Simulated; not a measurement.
The relaxed structure here is a generated cell of Hf2Si: the first start was made by placing the elements on the sites of a structure type, and the end was not matched to a known phase here, so it may be hypothetical.

A relaxed structure of Hf₂Si. Space group P6₃/mmc (No. 194), AFLOW prototype AB2_hP6_194_c_ad (B8_2, as in InNi2). Computed with r2SCAN (plane waves to 500 eV, PAW, scalar-relativistic).

Space group P6₃/mmc (No. 194); a = b = 4.7209 Å, c = 5.6583 Å, α = β = 90.00°, γ = 120.00°

```json
[
 {"atom": "Si", "site": "2c", "symmetry": "-6m2", "x": "0.3333", "y": "0.6667", "z": "0.2500"},
 {"atom": "Hf", "site": "2a", "symmetry": "-3m.", "x": "0.0000", "y": "0.0000", "z": "0.0000"},
 {"atom": "Hf", "site": "2d", "symmetry": "-6m2", "x": "0.6667", "y": "0.3333", "z": "0.2500"}
]
```

```yaml
volume_per_atom: 18.20 Å³
band_gap: no gap (metallic)
Density of states at the Fermi level: about 0.34 states/eV/atom (0.05 eV Fermi–Dirac broadening, 11×11×8 k-mesh)
shortest_distances: Hf–Si 2.73 Å; Hf–Hf 2.83 Å
k-mesh: 11×11×8
```

Band energies at high-symmetry points (eV from the Fermi level; labels of this space group; no spin-orbit coupling), from −5 eV up to 3.8 eV:

| point | energies |
|---|---|
| Γ | -4.62 -4.36 -4.36 -2.56 -2.53 -2.53 -1.99 -1.99 -1.26 -1.26 1.00 1.00 2.39 2.39 2.55 3.49 |
| M | -3.69 -3.11 -2.88 -2.83 -2.68 -2.63 -1.04 -0.93 -0.18 0.31 0.91 1.01 1.09 1.83 2.12 3.30 3.72 3.76 |
| K | -4.42 -4.42 -2.81 -2.81 -2.74 -1.45 -0.86 -0.39 -0.39 0.64 1.02 1.26 1.26 2.02 2.02 2.30 2.30 3.45 |
| A | -3.85 -3.85 -3.85 -3.85 -3.53 -3.53 -0.94 -0.94 -0.94 -0.94 0.49 0.49 3.54 3.54 3.54 3.54 |
| L | -3.08 -3.08 -2.83 -2.83 -1.25 -1.25 -0.45 -0.45 0.82 0.82 1.49 1.49 2.44 2.44 2.63 2.63 |
| H | -4.28 -4.28 -2.86 -2.86 -0.51 -0.51 -0.15 -0.15 0.40 0.40 1.08 1.08 2.76 2.76 2.99 2.99 |

No spin polarisation in the result.

The run could not lose the symmetry of its start; a randomly shaken copy of 12 atoms returns to this structure.

All atoms sit on sites fixed by symmetry, so only the cell could relax.
